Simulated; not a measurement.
Input file for the program:

Input:
```yaml
crystal:
  lattice:
    - [2.9856625916, 0.0, 0.0]
    - [-1.4928312958, 2.5856596515, 0.0]
    - [0.0, 0.0, 36.0]
  periodic: [true, true, false]
  atoms:
    - { symbol: F, position: [0.3333333333, 0.6666666667, 0.4360927957] }
    - { symbol: V, position: [0.6666666667, 0.3333333333, 0.4716883192] }
    - { symbol: C, position: [0.0, 0.0, 0.5] }
    - { symbol: V, position: [0.3333333333, 0.6666666667, 0.5283116808] }
    - { symbol: F, position: [0.6666666667, 0.3333333333, 0.5639072043] }
kpoints:
  mp_grid: { grid: [24, 24, 1] }
basis: { xc_grid: 2 }
hamiltonian:
  xc: pbe
  pseudopotentials: { kind: paw }
scf:
  occupations: { method: gaussian, width: 0.05 }
relax:
  f_tol: 0.002
  max_steps: 80
  cell: { stress_2d_tol: 0.01 }
output:
  eigenvalues: true
```

Output (shortened):

```
Pseudopotential: F, paw, valence charge 7
Pseudopotential: V, paw, valence charge 13
Pseudopotential: C, paw, valence charge 4
Functional definition: PBE
Crystal: 5 atoms, lattice volume = 277.917 Å³
Basis set: ecut = 420 eV, 5293 PW (Γ), exchange–correlation on 40×40×486 points (8 copies of the dense FFT grid, shifted against one another)
Bands: 27, of which v1, the nominal top of the filled ones, is band 22 counted from 1 (21 counted from 0)
Symmetry: 12 space group operations
Space group: P-3m1 (ITA 164), of the structure as read, at distance tolerance 6.5e-5 Å
k-points: 61 of 576
SCF iter   1: F=—  HF=-7695.301533 eV  |F-HF|=—  |Δ(HF+E_count)|=         —  Δρ=4.40e-3  dr2=3.50e-2  ethr=1.77e-3  ⟨swp⟩=13.3  Hψ=12180  notcnv=0
preconditioner: auto → LDOS
SCF iter   2: F=—  HF=-7695.302103 eV  |F-HF|=—  |Δ(HF+E_count)|=   5.69e-4  Δρ=2.94e-3  dr2=2.28e-2  ethr=7.95e-5  ⟨swp⟩=3.9  Hψ=5003  notcnv=0  defer=40
SCF iter   3: F=—  HF=-7695.296436 eV  |F-HF|=—  |Δ(HF+E_count)|=   5.67e-3  Δρ=6.95e-4  dr2=1.63e-3  ethr=5.19e-5  ⟨swp⟩=2.6  Hψ=3103  notcnv=0  defer=40
SCF iter   4: F=—  HF=-7695.296187 eV  |F-HF|=—  |Δ(HF+E_count)|=   2.49e-4  Δρ=1.71e-4  dr2=4.16e-5  ethr=3.70e-6  ⟨swp⟩=3.5  Hψ=3481  notcnv=0  defer=40
SCF iter   5: F=—  HF=-7695.296465 eV  |F-HF|=—  |Δ(HF+E_count)|=   2.78e-4  Δρ=3.39e-5  dr2=1.66e-6  ethr=9.46e-8  ⟨swp⟩=3.9  Hψ=3790  notcnv=0  defer=40
SCF iter   6: F=—  HF=-7695.296467 eV  |F-HF|=—  |Δ(HF+E_count)|=   2.67e-6  Δρ=8.12e-6  dr2=1.40e-7  ethr=3.78e-9  ⟨swp⟩=3.1  Hψ=3663  notcnv=0  defer=40
SCF iter   7: F=-7695.296468 eV  HF=-7695.296468 eV  |F-HF|=1.18e-7  |Δ(HF+E_count)|=   8.49e-7  Δρ=2.09e-6  dr2=6.13e-9  ethr=2.27e-10  ⟨swp⟩=12.9  Hψ=9870  notcnv=0
SCF 1 converged in 7 iterations: F = -7695.296468 eV  dr2 = 6.13e-9
relax step   1: F+E_penalty+E_count = -7695.29646842 eV  Δ(F+E_penalty+E_count) = +0.000e0 eV  max|allowed force component| = 6.189e-3 eV/Å  Δτ_max = 0.0000 Å  P = +0.036 N/m  Ω = 277.917 Å³  fix = [c, alpha, beta]  reactions: c +0.000 N/m  (7 SCF iters, dr2 …
Crystal: 5 atoms, lattice volume = 278.006 Å³
iter 1 solved again at ethr=1.10e-8 eV; its pass at ethr=3.10e-3 eV (dr2=4.85e-6 eV) is discarded
SCF iter   1: F=—  HF=-7695.296123 eV  |F-HF|=—  |Δ(HF+E_count)|=         —  Δρ=4.53e-5  dr2=4.53e-6  ethr=1.10e-8  ⟨swp⟩=3.8  Hψ=14455  notcnv=0
preconditioner: auto → LDOS
SCF iter   2: F=—  HF=-7695.296233 eV  |F-HF|=—  |Δ(HF+E_count)|=   1.10e-4  Δρ=3.14e-5  dr2=2.50e-6  ethr=1.03e-8  ⟨swp⟩=3.7  Hψ=3873  notcnv=0
SCF iter   3: F=—  HF=-7695.296411 eV  |F-HF|=—  |Δ(HF+E_count)|=   1.78e-4  Δρ=4.87e-6  dr2=5.54e-8  ethr=5.69e-9  ⟨swp⟩=3.3  Hψ=3193  notcnv=0
SCF iter   4: F=—  HF=-7695.296411 eV  |F-HF|=—  |Δ(HF+E_count)|=   1.35e-7  Δρ=1.73e-6  dr2=3.93e-9  ethr=1.26e-10  ⟨swp⟩=3.1  Hψ=3575  notcnv=0
SCF iter   5: F=-7695.296411 eV  HF=-7695.296411 eV  |F-HF|=1.10e-8  |Δ(HF+E_count)|=   3.82e-8  Δρ=3.52e-7  dr2=1.43e-10  ethr=5.44e-12  ⟨swp⟩=7.9  Hψ=8460  notcnv=0
SCF 2 converged in 5 iterations: F = -7695.296411 eV  dr2 = 1.43e-10
relax step   2: F+E_penalty+E_count = -7695.29641125 eV  Δ(F+E_penalty+E_count) = +5.718e-5 eV  max|allowed force component| = 2.439e-3 eV/Å  Δτ_max = 0.0009 Å  P = +0.012 N/m  Ω = 278.006 Å³  energy of the carried Pulay correction = -6.407e-5 eV  fix = [c, …
Crystal: 5 atoms, lattice volume = 278.020 Å³
iter 1 solved again at ethr=8.35e-10 eV; its pass at ethr=3.10e-3 eV (dr2=3.67e-7 eV) is discarded
SCF iter   1: F=—  HF=-7695.296285 eV  |F-HF|=—  |Δ(HF+E_count)|=         —  Δρ=9.81e-6  dr2=3.56e-7  ethr=8.35e-10  ⟨swp⟩=3.5  Hψ=13759  notcnv=0
preconditioner: auto → LDOS
SCF iter   2: F=—  HF=-7695.296401 eV  |F-HF|=—  |Δ(HF+E_count)|=   1.16e-4  Δρ=1.01e-5  dr2=3.54e-7  ethr=8.10e-10  ⟨swp⟩=3.3  Hψ=3682  notcnv=0
SCF iter   3: F=—  HF=-7695.296401 eV  |F-HF|=—  |Δ(HF+E_count)|=   1.88e-7  Δρ=1.13e-6  dr2=4.73e-9  ethr=8.05e-10  ⟨swp⟩=2.9  Hψ=2732  notcnv=0
SCF iter   4: F=-7695.296401 eV  HF=-7695.296401 eV  |F-HF|=2.73e-9  |Δ(HF+E_count)|=   1.10e-9  Δρ=2.75e-7  dr2=1.16e-10  ethr=1.00e-12  ⟨swp⟩=6.4  Hψ=10901  notcnv=0
SCF 3 converged in 4 iterations: F = -7695.296401 eV  dr2 = 1.16e-10
relax step   3: F+E_penalty+E_count = -7695.29640129 eV  Δ(F+E_penalty+E_count) = +9.961e-6 eV  max|allowed force component| = 1.665e-4 eV/Å  Δτ_max = 0.0001 Å  P = +0.002 N/m  Ω = 278.020 Å³  energy of the carried Pulay correction = -7.434e-5 eV  fix = [c, …
Crystal: 5 atoms, lattice volume = 278.020 Å³
iter 1 solved again at ethr=7.63e-8 eV; its pass at ethr=3.10e-3 eV (dr2=3.36e-5 eV) is discarded
SCF iter   1: F=—  HF=-7695.296179 eV  |F-HF|=—  |Δ(HF+E_count)|=         —  Δρ=1.76e-6  dr2=3.53e-9  ethr=7.63e-8  ⟨swp⟩=6.7  Hψ=19949  notcnv=0
preconditioner: auto → LDOS
SCF iter   2: F=—  HF=-7695.296467 eV  |F-HF|=—  |Δ(HF+E_count)|=   2.88e-4  Δρ=2.19e-6  dr2=7.05e-9  ethr=8.02e-12  ⟨swp⟩=5.7  Hψ=6497  notcnv=0
SCF iter   3: F=—  HF=-7695.296467 eV  |F-HF|=—  |Δ(HF+E_count)|=   7.10e-9  Δρ=6.73e-7  dr2=5.41e-10  ethr=8.02e-12  ⟨swp⟩=3.1  Hψ=3339  notcnv=0
SCF iter   4: F=—  HF=-7695.296467 eV  |F-HF|=—  |Δ(HF+E_count)|=  2.07e-10  Δρ=3.97e-7  dr2=2.56e-10  ethr=1.23e-12  ⟨swp⟩=2.8  Hψ=3517  notcnv=0
SCF iter   5: F=—  HF=-7695.296467 eV  |F-HF|=—  |Δ(HF+E_count)|=  1.08e-10  Δρ=4.97e-8  dr2=8.15e-12  ethr=5.82e-13 (applied; sched 1.00e-12)  ⟨swp⟩=2.8  Hψ=3006  notcnv=0
SCF iter   6: F=-7695.296467 eV  HF=-7695.296467 eV  |F-HF|=8.91e-11  |Δ(HF+E_count)|=  1.26e-10  Δρ=1.43e-8  dr2=3.74e-13  ethr=1.00e-12  ⟨swp⟩=7.7  Hψ=12183  notcnv=0
SCF 4 converged in 6 iterations: F = -7695.296467 eV  dr2 = 3.74e-13
relax step   4: F+E_penalty+E_count = -7695.29646691 eV  Δ(F+E_penalty+E_count) = -6.562e-5 eV  max|allowed force component| = 1.716e-4 eV/Å  Δτ_max = 0.0000 Å  P = +0.004 N/m  Ω = 278.020 Å³  fix = [c, alpha, beta]  reactions: c +0.000 N/m  stress off target …
basis re-selected at this cell: Δ(F+E_penalty+E_count) = -6.562e-5 eV, ΔP = +0.002 N/m vs the last step
the relaxation is at rest under the 12 symmetry operations that the run kept from its start: a minimum is not shown …
SCF converged after 6 iterations
Free energy (F): -7695.296467 eV
Harris-Foulkes:  -7695.296467 eV  (|F-HF|=8.91e-11)
Internal energy: -7695.293267 eV  (E = F + TS)
E sigma→0 (E₀):  -7695.294867 eV
Entropy (-TS):   -0.003200 eV (-0.640 meV/atom)
Fermi energy:    -5.343642 eV
--- Per-component energies (eV) ---
  E_band       = -1198.541410
  E_kinetic    = 1177.090934
  E_local      = -166202.711787  (includes V_loc(G=0)·N_el)
  E_nonlocal   = 80.920756
  E_hartree    = 82437.477575
  E_xc         = -469.721861
  E_vxc        = -596.466729  (∫ρ·V_xc dr)
  E_paw        = -2724.446500  (= ΣΔE_a)
  E_vpaw       = -532.334311  (= ΣTr[D̂ρ^β])
  E_aug_tail   = 0.004555  (compensation charges beyond the density's cutoff)
  E_ewald      = 78006.093062
  E_smearing   = -0.003200  (= −TS)
  E_closure    =  0.000000  (closes the sum)
  Σ components = -7695.296467   (vs F -7695.296467, Δ=0.00e0)
  [band-id]    e_kinetic+e_local+e_nonlocal+2·e_hartree+e_vxc+e_vpaw+e_augmentation_tail = -1198.541434   (vs E_band -1198.541410, Δ=-2.31e-5)
--- Forces (eV/Å), atoms counted from 1 ---
  atom   1  F      0.00000000     0.00000000    -0.00017158
  atom   2  V      0.00000000     0.00000000     0.00014693
  atom   3  C      0.00000000     0.00000000     0.00000000
  atom   4  V      0.00000000     0.00000000    -0.00014693
  atom   5  F      0.00000000     0.00000000     0.00017158
  max |Σ_I F_I| component: 7.86e-17 eV/Å
--- 2D stress c σ (N/m, compression-positive) ---
        0.003736       0.000000       0.000000
        0.000000       0.003736       0.000000
        0.000000       0.000000       0.000000
  P = ½ c Tr σ = 0.0037 N/m
--- Band table (eV; the first three rows and the last of 61) ---
  k-point 0: bands = ["-70.5873", "-70.4869", "-44.7092", "-44.2820", "-44.2800", "-44.2800", "-44.1989", "-44.1989", "-30.2578", "-30.2339", "-18.1420", "-13.1855", "-11.6539", "-11.6539", "-11.5087", "-11.2716", "-11.2716", "-9.5418", "-9.0231", "-9.0231", …
  k-point 1: bands = ["-70.5863", "-70.4867", "-44.7074", "-44.3036", "-44.2822", "-44.2644", "-44.2031", "-44.1990", "-30.2533", "-30.2300", "-18.1225", "-13.1588", "-11.7629", "-11.6479", "-11.4136", "-11.3133", "-11.2752", "-9.5310", "-9.0882", "-9.0433", …
  k-point 2: bands = ["-70.5833", "-70.4860", "-44.7022", "-44.3323", "-44.2884", "-44.2537", "-44.2151", "-44.1994", "-30.2402", "-30.2186", "-18.0649", "-13.0810", "-11.9189", "-11.6315", "-11.4302", "-11.3024", "-11.2860", "-9.5062", "-9.2645", "-9.0980", …
  k-point 60: bands = ["-70.4964", "-70.4964", "-44.5911", "-44.5911", "-44.5525", "-44.3413", "-44.2834", "-44.2834", "-29.9792", "-29.9792", "-16.6274", "-12.5008", "-12.4941", "-12.2185", "-12.2185", "-11.7733", "-11.7733", "-10.5054", "-10.5054", …
--- Relaxed structure (3 steps of the walk, 3 accepted, 1 SCFs on fresh bases) ---
  F+E_penalty+E_count = -7695.29646691 eV   max|allowed force component| = 1.716e-4 eV/Å   (the final SCF, on the basis selected at the relaxed cell)
  cell:  # Å, volume = 278.0200 Å³
    - [2.9862177703218213, 0.0, 1.4539282460262456e-82]
    - [-1.4931088851609107, 2.586140450331222, -2.3060772164360423e-82]
    - [1.7530921613093154e-81, -2.1985906509677947e-81, 36.0]
  atoms:
    - { symbol: F, position: [0.33333333333333337, 0.6666666666666667, 0.4361166316488582] }
    - { symbol: V, position: [0.6666666666666667, 0.33333333333333337, 0.47169241019524] }
    - { symbol: C, position: [0.0, 0.0, 0.5] }
    - { symbol: V, position: [0.33333333333333337, 0.6666666666666667, 0.5283075898047601] }
    - { symbol: F, position: [0.6666666666666667, 0.33333333333333337, 0.5638833683511418] }
```

Cost: around 2.3 core-minutes (rough) on shared cores.

The layer was typed in or built on a layer type; whether it exists free-standing was not checked. The PBE relaxation kept the symmetry of its start; its stability against distortions is not shown here. No spin polarisation was allowed. No Hubbard U is applied.

Potentials: the later of the program's two PAW sets.

The program is a plane-wave DFT code.
